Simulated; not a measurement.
A distorted cell of ScSi (space group Cmcm):

```xyz
8
Lattice="3.9085 -9.7326 0.0000 1.9543 4.8663 0.0000 0.0000 0.0000 3.6107" Properties=species:S:1:pos:R:3 pbc="T T T"
Sc     1.9739     3.5807     2.7080
Sc     3.8889    -1.4172     2.7080
Sc     1.9739    -3.4491     0.9027
Sc     3.8889    -8.4470     0.9027
Si     1.8431     0.7505     2.7080
Si     4.0197    -4.0255     2.7080
Si     1.8431    -0.8407     0.9027
Si     4.0197    -5.6168     0.9027
```

Computed with LDA (plane waves to 420 eV, PAW, scalar-relativistic). k mesh 7×13×13 (Γ-centred), Fermi-Dirac smearing 0.05 eV. Compression counts positive. With partly filled bands, energies and forces of such displacements shift with the k mesh and the smearing. ScSi is run without spin polarisation. ScSi was relaxed with its symmetry unable to fall. This structure of ScSi comes from the Materials Project and wasn't matched to a measured cell, so whether it has been observed is unchecked.

What forces act on the atoms (eV/Å, Cartesian)?


```tsv
atom	Fx	Fy	Fz
Sc1	-0.482	-1.235	0.000
Sc2	0.213	1.036	0.000
Sc3	-0.213	-1.036	0.000
Sc4	0.482	1.235	0.000
Si5	1.213	0.494	0.000
Si6	-1.163	-0.488	0.000
Si7	1.163	0.488	0.000
Si8	-1.213	-0.494	0.000
```

Give the stress tensor in GPa and the pressure.


```
    1.2      0.3      0.0
    0.3      1.8      0.0
    0.0      0.0      1.2
```
The pressure, a third of the trace, is 1.4 GPa.

(A displaced cell: forces are minus the slopes of the energy, force constants its curvatures, and phonons follow from these.)
